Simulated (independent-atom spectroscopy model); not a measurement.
# X-ray reflectivity of W / GaAs

Calculated: specular X-ray reflectivity by Parratt recursion with Névot-Croce roughness and Henke factors; no beam divergence or background; θ is the grazing angle of incidence, not 2θ. Photon energy 10000 eV; layers from the top.

```
layer  density (g/cm³)  thickness (nm)  roughness of its top (nm)
    W             17.7            3.63                       0.89
 GaAs             5.32       substrate                       0.26
```

(θ (°), log₁₀ R): (0.100, -0.02), (0.150, -0.03), (0.200, -0.04), (0.250, -0.13), (0.300, -0.32), (0.350, -0.48), (0.400, -0.63), (0.450, -0.80), (0.500, -0.98), (0.550, -1.16), (0.600, -1.36), (0.650, -1.57), (0.700, -1.80), (0.750, -2.05), (0.800, -2.32), (0.850, -2.62), (0.900, -2.95), (0.950, -3.31), (1.000, -3.65), (1.050, -3.82), (1.100, -3.80), (1.150, -3.72), (1.200, -3.67), (1.250, -3.65), (1.300, -3.66), (1.350, -3.69), (1.400, -3.75), (1.450, -3.82), (1.500, -3.90), (1.550, -3.99), (1.600, -4.08), (1.650, -4.17), (1.700, -4.26), (1.750, -4.35), (1.800, -4.43), (1.850, -4.50), (1.900, -4.57), (1.950, -4.64), (2.000, -4.70), (2.050, -4.75), (2.100, -4.81), (2.150, -4.87), (2.200, -4.93), (2.250, -4.99), (2.300, -5.04), (2.350, -5.10), (2.400, -5.16), (2.450, -5.22), (2.500, -5.28), (2.550, -5.34)

The reflectivity stays below one half from 0.3° on. Away from its ends the grid shows 1 minimum deeper than 0.02 in log₁₀ R, and log₁₀ R is -5.3 at 2.55°.
